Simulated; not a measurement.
## GaAs5: balancing the decomposition

The calculation used DFT PBE, scalar-relativistic, plane waves, PAW. All cells share a 420 eV cutoff and Γ-centred k meshes spaced at most about 0.3 Å⁻¹ (about 0.25 or finer for metals, 2π included). No spin polarisation.

Formation energies are uncorrected and refer to the elements' standard structures at the same level.

Temperature and zero-point effects are left out. The reference form of As is held partly by dispersion forces, which this level lacks.

A trial structure of GaAs5 (reached from: Mg5Sc type (P-62m); relaxed: space group P-62m (No. 189), a = 5.185 Å, c = 5.156 Å) has a formation energy of 0.362 eV/atom. It holds As–As units of three or more atoms (shortest 2.57 Å). At its composition the lowest mixture among the elements and 2 reference phases computed alike (others may be missing) consists of these:

| phase | source | ΔE_f (eV/atom) |
| --- | --- | --- |
| As (solid) | element | -0.001 |
| GaAs (F-43m) | COD | -0.352 |

The lowest database cell of As (-0.001) lies slightly below the reference, hence the non-zero entry.

Problem. Write the balanced decomposition and find its energy per atom, per formula unit and per mole of formula units.

Solution. Balancing Ga and As gives GaAs5 → 4 As + GaAs. The left side holds 6 atoms, and the products take 4/6 (As) and 2/6 (GaAs) of them. The mixture therefore lies at 4/6 × (-0.001) + 2/6 × (-0.352) = -0.118 eV/atom. The reaction energy is -0.118 − (0.362) = -0.480 eV/atom. Times 6 atoms that is -2.880 eV per GaAs5, and times 96.485 it is -278 kJ per mole of GaAs5. Decomposition is downhill, so the trial structure is unstable against this mixture.
